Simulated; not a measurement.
NbAl₃, in the lowest of the structures calculated here: I4/mmm (No. 139), tI8; a = b = 3.823 Å, c = 8.569 Å, α = β = γ = 90.00°; Al 2b (0.000, 0.000, 0.500); Al 4d (0.000, 0.500, 0.250); Nb 2a (0.000, 0.000, 0.000). The numbers are results of PBEsol (plane waves to 420 eV, PAW, scalar-relativistic), not measurements. Element references, the lowest calculated here: Nb (Im-3m), Al (Fm-3m).

### Question
Estimate the formation energy of this I4/mmm form of NbAl3 from the elements that PBEsol returns for this input.

### Answer
-0.42 eV/atom.

### Question
Over what range of chemical potentials is NbAl3 stable against Nb, Al, Nb3Al (Pm-3n) and NbAl (I4_1/amd), the phases calculated here? Give the corners of its window as Δμ = μ − μ(element).

### Answer
```json
[
 {"in equilibrium with": "Al", "Δμ(Al) (eV)": "0.0", "Δμ(Nb) (eV)": "-1.7"},
 {"in equilibrium with": "Nb3Al", "Δμ(Al) (eV)": "-0.5", "Δμ(Nb) (eV)": "-0.1"}
]
```

The known sigma phase Nb2Al, which lies between Nb3Al and NbAl3, was not calculated; it would replace Nb3Al as the neighbour on the Nb-rich side and narrow the window if it is stable at this level.

At every corner, before rounding, Σ nΔμ equals the formation energy, about -1.7 eV per formula unit; the corners carry the error of several atoms' energies, a few 0.01 eV.

Static energies, no anion corrections, no zero-point energy. The formation energy is rounded to 0.01 eV/atom, the corners to 0.1 eV. The compounds carry no spin polarisation.
